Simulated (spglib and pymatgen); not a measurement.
This cell was written in a non-standard basis with a shifted origin.

```
LaAsO4
1.0
    6.78661     7.22861     0.00000
    1.78502     7.22861     6.79899
    1.78502     0.00000     6.79899
As La O
4 4 16
Direct
  0.91039   0.66185   0.16324
  0.13721   0.10927   0.10714
  0.63721   0.43503   0.28138
  0.41039   0.33609   0.98900
  0.42514   0.13790   0.66482
  0.92514   0.83054   0.47218
  0.12246   0.94058   0.79820
  0.62246   0.63322   0.60556
  0.74458   0.37866   0.52365
  0.34949   0.95134   0.08613
  0.95469   0.45777   0.80901
  0.02722   0.72314   0.18831
  0.69811   0.81978   0.18425
  0.19811   0.60272   0.90131
  0.30302   0.39246   0.74673
  0.45469   0.45157   0.31521
  0.84949   0.16840   0.36907
  0.24458   0.95090   0.45141
  0.52038   0.72998   0.90007
  0.09291   0.31335   0.46137
  0.02038   0.04798   0.08207
  0.59291   0.31955   0.95517
  0.52722   0.04114   0.37031
  0.80302   0.82022   0.81897
```

Question: Find the space group, the conventional cell and the occupied Wyckoff positions.

Answer: Monoclinic, point group 2/m, Pearson symbol mP24; the primitive cell holds 24 atoms. Sites, in one of the equivalent choices of origin:

Space group P2₁/c (No. 14); a = 6.7866 Å, b = 7.2286 Å, c = 8.4405 Å, α = 90.00°, β = 126.34°, γ = 90.00°

| atom | site | symmetry | x | y | z |
|---|---|---|---|---|---|
| La | 4e | 1 | 0.1833 | 0.6537 | 0.2820 |
| As | 4e | 1 | 0.3091 | 0.1629 | 0.1957 |
| O | 4e | 1 | 0.3424 | 0.1085 | 0.0167 |
| O | 4e | 1 | 0.1059 | 0.3410 | 0.1093 |
| O | 4e | 1 | 0.6023 | 0.2139 | 0.3816 |
| O | 4e | 1 | 0.1769 | 0.9969 | 0.2460 |

Coordinates from mp-4917 of the Materials Project (computed, not measured). Analysis: spglib and pymatgen, 0.01 Å.
